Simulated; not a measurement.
# Trial inputs on HgPt

The reference input for the program (plane-wave DFT with PAW):

```yaml
crystal:
  lattice:
    - [2.971, 0.0, 0.0]
    - [0.0, 2.971, 0.0]
    - [0.0, 0.0, 3.825]
  atoms:
    - { symbol: Hg, position: [0.0, 0.0, 0.0] }
    - { symbol: Pt, position: [0.5, 0.5, 0.5] }
basis:
  ecutwfc: 420
kpoints:
  mp_grid: { grid: [6, 6, 4] }
hamiltonian:
  xc: pbe
scf:
  occupations: { method: gaussian, width: 0.1 }
output:
  forces: true
  stress: true
  eigenvalues: true
```

Command:

```bash
dft run input.yaml --threads 1 --pin off --max-ram 1331MiB --backend cpu --events-out ev --progress --plain --runs-dir out
```

The run converges in 6 SCF iterations on 30 irreducible k-points: pressure 11.90 GPa, no gap. 

These settings were drawn at random to show what each does; none of the numbers is a converged property of the crystal. Each trial's input is given as a difference from the reference's; energies are extrapolated to zero smearing where there is one, and pressure is positive in compression. Charged cells sit in a uniform background, and their pressures hang on that convention.

Trial 1:

```diff
 hamiltonian:
-  xc: pbe
+  xc: lda
```

What happens?

The run converges in 6 SCF iterations on 30 irreducible k-points: pressure -1.72 GPa, no gap. It took 1.8 s.

Trial 2:

```diff
+total_charge: -0.5
 kpoints:
-  mp_grid: { grid: [6, 6, 4] }
+  mp_grid: { grid: [2, 2, 1] }
 hamiltonian:
-  xc: pbe
+  xc: lda
 scf:
+  n_extra_bands: 2
+  self_checks: high
+md:
+  timestep: 0.5
+  n_steps: 6
+  ensemble: nvt_nose_hoover
+  temperature: 1200
+  initial_velocities: maxwell_boltzmann
+  seed: 11
```

How does this run end?

The trajectory runs its 6 steps, with temperatures 1200, 1200, 1199, 1198, 1197, 1196, 1194 K; at its end: pressure 12.15 GPa (with the neutralising background of the charged cell), largest force 0.101 eV/Å, no gap. It took 4.3 s. It warns that the SCF threshold is loose for the stress.

Trial 3 (volume scaled):

```diff
 crystal:
   lattice:
-    - [2.971, 0.0, 0.0]
-    - [0.0, 2.971, 0.0]
-    - [0.0, 0.0, 3.825]
+    - [3.2997130487, 0.0, 0.0]
+    - [0.0, 3.2997130487, 0.0]
+    - [0.0, 0.0, 4.2482000711]
```

What does the program give?

The run converges in 6 SCF iterations on 30 irreducible k-points: energy 325 meV per atom above the reference, pressure -17.40 GPa, no gap. It took 2.4 s.

Trial 4:

```diff
 crystal:
   atoms:
-    - { symbol: Pt, position: [0.5, 0.5, 0.5] }
+    - { symbol: Pt, position: [0.5, 0.5, 0.5], spin: 5.0 }
 basis:
-  ecutwfc: 420
+  ecutwfc: "33 Ry"
 hamiltonian:
-  xc: pbe
+  xc: rpbe
 scf:
+  lower_state_search: "off"
+  max_iter: 40
 output:
+  populations: true
+magnetization:
+  spin_polarized: true
```

How does this run end?

The run converges in 16 SCF iterations on 30 irreducible k-points: pressure 15.83 GPa, no gap, cell moment 0.00 μB. It took 6.8 s. It warns that the starting moments were lost.

Trial 5 (volume scaled):

```diff
 crystal:
   lattice:
-    - [2.971, 0.0, 0.0]
-    - [0.0, 2.971, 0.0]
-    - [0.0, 0.0, 3.825]
+    - [2.9808705044, 0.0, 0.0]
+    - [0.0, 2.9808705044, 0.0]
+    - [0.0, 0.0, 3.8377077345]
 basis:
-  ecutwfc: 420
+  ecutwfc: 440
 hamiltonian:
-  xc: pbe
+  xc: lda
 output:
+  dos: {}
```

How does this run end?

The run converges in 6 SCF iterations on 30 irreducible k-points: pressure -3.53 GPa, no gap. It took 2.4 s.

Trial 6:

```diff
 basis:
+  ecutrho_ratio: 2
 kpoints:
-  mp_grid: { grid: [6, 6, 4] }
+  mp_grid: { grid: [2, 2, 2] }
 scf:
+  n_extra_bands: 3
+  mixing: { algorithm: broyden, beta: 0.085, preconditioner: ldos }
+  max_iter: 52
 output:
+  bader: true
+accuracy: medium
```

What happens?

The run converges in 15 SCF iterations on 6 irreducible k-points: energy 848 meV per atom above the reference, pressure 22.04 GPa, no gap. It took 20 s. It warns that the density cutoff lies under the recommended one.

Trial 7:

```diff
 kpoints:
-  mp_grid: { grid: [6, 6, 4] }
+  mp_grid: { grid: [4, 4, 4], shift: [0.5, 0.5, 0] }
```

What does the program give?

The run converges in 6 SCF iterations on 9 irreducible k-points: energy 35.3 meV per atom above the reference, pressure 11.82 GPa, no gap. It took 0.99 s.

Trial 8:

```diff
 crystal:
   atoms:
-    - { symbol: Pt, position: [0.5, 0.5, 0.5] }
+    - { symbol: Pt, position: [0.5, 0.5, 0.5], spin: 2.0 }
 basis:
-  ecutwfc: 420
+  ecutwfc: "14 Ha"
 kpoints:
-  mp_grid: { grid: [6, 6, 4] }
+  mp_grid: { grid: [4, 4, 4] }
 hamiltonian:
-  xc: pbe
+  xc: rpbe
+  dispersion: d4
 scf:
-  occupations: { method: gaussian, width: 0.1 }
+  occupations: { method: tetrahedron_uncorrected }
+  lower_state_search: "off"
+  n_extra_bands: 12
 output:
+  populations: true
+magnetization:
+  spin_polarized: true
+  magnetic_field: 10
```

How does this run end?

The run converges in 19 SCF iterations on 18 irreducible k-points: pressure 7.69 GPa, no gap, cell moment 0.00 μB (in the typed magnetic field). It took 5.2 s. It warns that the printed bands weren't solved further after the SCF; that the cutoff lies under the recommended one, 420 eV for these potentials; that the starting moments were lost.

Trial 9 (atoms moved):

```diff
 crystal:
   atoms:
-    - { symbol: Hg, position: [0.0, 0.0, 0.0] }
-    - { symbol: Pt, position: [0.5, 0.5, 0.5] }
+    - { symbol: Hg, position: [-0.0132503008, 0.0056339121, -0.0053610479] }
+    - { symbol: Pt, position: [0.493016302, 0.5115411399, 0.5139021969] }
 basis:
+  xc_grid: 2
 kpoints:
-  mp_grid: { grid: [6, 6, 4] }
+  mp_grid: { kspacing: 0.64 }
 hamiltonian:
+  dispersion: d3bj
```

How does this run end?

The run converges in 7 SCF iterations on 26 irreducible k-points: pressure 6.20 GPa, largest force 0.763 eV/Å, no gap. It took 2.8 s.

Trial 10:

```diff
 scf:
+  mixing:
+    algorithm: broyden
+    beta: 0.23
+    preconditioner: local_kerker
+    globalisation: backtrack
+  max_iter: 59
 output:
-  stress: true
+  stress: false
```

What happens?

The run converges in 8 SCF iterations on 30 irreducible k-points: the reference's energy to 0.01 meV per atom, no gap. It took 2.1 s.

Hardware used for the timed runs behind this: one thread of Intel Xeon Platinum 8259CL (Skylake/Cascade Lake). The hosts were shared, and the program was a development build.
